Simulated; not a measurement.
NiO: collinear spin orders tried at one geometry (relaxed with PBE), each a single point on a 13×13×13 k-mesh and not all checked for lower states; spin gives the starting moment in μB.

A:
```yaml
crystal:
  lattice:
    - [0.00000, 2.10859, 2.10859]
    - [2.10859, 0.00000, 2.10859]
    - [2.10859, 2.10859, 0.00000]
  atoms:
    - { symbol: Ni, position: [0.00000, 0.00000, 0.00000], spin: 1.4 }
    - { symbol: O, position: [0.50000, 0.50000, 0.50000], spin: 0.4 }
```

B:
```yaml
crystal:
  lattice:
    - [1.49100, 0.86083, 4.86958]
    - [-1.49100, 0.86083, 4.86958]
    - [0.00000, -1.72166, 4.86958]
  atoms:
    - { symbol: Ni, position: [0.00000, 0.00000, 0.00000], spin: 1.4 }
    - { symbol: O, position: [0.75000, 0.75000, 0.75000], spin: 0.4 }
    - { symbol: Ni, position: [0.50000, 0.50000, 0.50000], spin: -1.4 }
    - { symbol: O, position: [0.25000, 0.25000, 0.25000], spin: -0.4 }
```

**Question.** Put the candidates in order of energy, lowest first, for the unnamed program at the PBE level (PAW).

**Answer.** B (0 meV/atom), A (130 meV/atom)

Largest site moments (Löwdin): A 1.45, B 1.35 μB.

Both cells hold the same cubic rock-salt structure (space group Fm-3m, spins aside); B is doubled to fit its spin order. The runs shown start from the moments given; the last run of the workflow is antiferromagnetic, chosen from 3 collinear starts (ties went to the first, and starts can fall back to one state), not a proven ground state. Textbook magnetic order: antiferromagnetic. No Hubbard U is applied.

Potentials: the later of the program's two PAW sets.
